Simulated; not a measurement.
A short materials screen. The energy that a pulse needs to warm a small volume, and the thermal time constant, scale with heat capacity per volume.

The yardstick is AlN. A cube of 10 nm edge is warmed by 50 K from 300 K, with the heat capacity held at its 300 K value. All rows have a gap.

Methods, by column: C_V, highest phonon, zero-point energy, vibrational entropy: PBE, harmonic phonons over the whole zone; volume per atom: PBE, relaxed cell.

Runs started from generated or typed cells of the structure named: AlN; PbF2; CaF2. Spin–orbit coupling is left out unless named.

```
crystal                    C_V at 300 K (J/(K·mol of atoms))  V (Å³/atom)  highest phonon (cm⁻¹)  zero-point energy (meV/atom)  vibrational entropy at 300 K (J/(K·mol of atoms))
-------------------------  ---------------------------------  -----------  ---------------------  ----------------------------  -------------------------------------------------
KZnF3 (cubic perovskite)                                22.9        14.06                    486                            36                                               31.5
BaF2 (fluorite)                                         23.4        20.31                    323                            31                                               33.6
MgF2 (rutile)                                           20.6        11.38                    590                            57                                               20.0
NaF (rock salt)                                         22.8        12.99                    389                            39                                               27.1
KMgF3 (cubic perovskite)                                21.9        13.33                    519                            45                                               25.8
AlN (wurtzite), reference                               15.5        10.65                    882                            95                                               10.7
PbF2 (fluorite)                                         23.8        18.01                    322                            26                                               39.3
SrCl2 (fluorite)                                        24.1        29.09                    217                            23                                               40.1
CaF2 (fluorite)                                         22.2        13.95                    448                            44                                               24.8
CdF2 (fluorite)                                         22.8        13.72                    376                            38                                               30.3
```

Definitions used: share of the Dulong–Petit value = C_V/24.94; C per volume = C_V/(0.6022 V); energy = C per volume × edge³ × ΔT, with 1 nm³ = 10⁻²¹ cm³.

Question: From the table, find share of 3R, heat capacity per volume and energy for MgF2.

Answer: 
1. share of 3R: 100 × 20.6/24.94 = 83 %
2. heat capacity per volume: 20.6/(0.6022 × 11.38) = 3.006 J/(K·cm³)
3. energy: 3.006 × 10³ × 50 × 10⁻⁶ = 0.15 fJ

Question: Rank all rows by heat capacity per volume, lowest first.

Answer: The same steps for every row:

| crystal | share of 3R (%) | C per volume (J/(K·cm³)) | energy (fJ) |
|---|---|---|---|
| KZnF3 (cubic perovskite) | 92 | 2.705 | 0.14 |
| BaF2 (fluorite) | 94 | 1.913 | 0.096 |
| MgF2 (rutile) | 83 | 3.006 | 0.15 |
| NaF (rock salt) | 91 | 2.915 | 0.15 |
| KMgF3 (cubic perovskite) | 88 | 2.728 | 0.14 |
| AlN (wurtzite), reference | 62 | 2.417 | 0.12 |
| PbF2 (fluorite) | 95 | 2.194 | 0.11 |
| SrCl2 (fluorite) | 97 | 1.376 | 0.069 |
| CaF2 (fluorite) | 89 | 2.643 | 0.13 |
| CdF2 (fluorite) | 91 | 2.760 | 0.14 |

In order of heat capacity per volume, lowest first: SrCl2 (1.376 ± 0.074), BaF2 (1.913 ± 0.10), PbF2 (2.194 ± 0.12), AlN (2.417 ± 0.13), CaF2 (2.643 ± 0.14) ≈ KZnF3 (2.705 ± 0.15) ≈ KMgF3 (2.728 ± 0.15) ≈ CdF2 (2.760 ± 0.15) ≈ NaF (2.915 ± 0.16) ≈ MgF2 (3.006 ± 0.16). The ± follows from allowances picked for this note (C_V 2 %, volume per atom 4 %, 3 % for the model), carried to first order and added in quadrature; ≈ joins neighbours closer than their two ± added in quadrature. 3 of the 9 others clearly beat the reference on this figure.

Question: How does share of 3R go with zero-point energy in this set, and what is the usual reason?

Answer: Share of 3R falls with zero-point energy in these rows (rank correlation −1.00 over 10 rows). The usual reason: stiff, high-frequency modes are frozen out at room temperature.

Constant-volume harmonic values; C_P is higher, by little in stiff crystals and by several percent in soft ones. Where several phases of a formula are at hand, those over 0.1 eV/atom above the lowest were not drawn (by r²SCAN where it compared them, else by the largest value; a layered or molecular lowest phase counts only with a dispersion term); other phases could lie lower still. The rows are a sample and no shortlist: familiar crystals first, some related and some not, whatever their agreement with measurement; tables with many equal figures were not kept. Limits of the draw: crystals with a gap; no unfamiliar magnets, and cubic perovskites only if shown or known to be stable. As a rule kept out of such tables: 4f compounds, open-shell compounds run without a Hubbard term, cells found unstable in the tests at hand, cells close to a higher symmetry, and runs set to a pressure or over 12 % in volume from the crystal's fullest run.
